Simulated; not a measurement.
## How far is this Sc3Cu from the hull?

All numbers below come from DFT PBE, scalar-relativistic, plane waves, PAW. Settings: cutoff 420 eV, Γ-centred meshes spaced at most about 0.3 Å⁻¹, and about 0.25 Å⁻¹ or finer for metals (2π included), Gaussian smearing. No spin polarisation.

Formation energies are uncorrected and refer to the elements' standard structures at the same level.

Temperature and zero-point effects are left out.

The competitors are the elements and 2 reference phases of this chemical system (from databases or known types: ScCu, ScCu2), relaxed at the same level; other known phases may be missing.

The candidate was reached from: random cell.

```
Sc Cu
1.0
     0.00000    3.45075    3.45075
     3.45075    0.00000    3.45075
     3.45075    3.45075    0.00000
Sc Cu
3 1
Direct
  0.25000 0.25000 0.25000
  0.75000 0.75000 0.75000
  0.50000 0.50000 0.50000
  0.00000 0.00000 0.00000
```

Q: Is it stable, and against what?

A: Not stable. Its formation energy is 0.112 eV/atom. The lowest competing mixture at this composition is this:

```csv
phase,space group,source,share of atoms,ΔE_f (eV/atom)
Sc,-,element,0.5000,0.000
ScCu,Pm-3m (No. 221),COD,0.5000,-0.284
```

The mixture lies at -0.142 eV/atom, and the candidate lies 0.25 eV/atom above it. The candidate matches no cell in the subsets of the Crystallography Open Database and the Materials Project at hand. The margin is far too high for a likely synthesis. It has the BiF3 (D0_3) type.
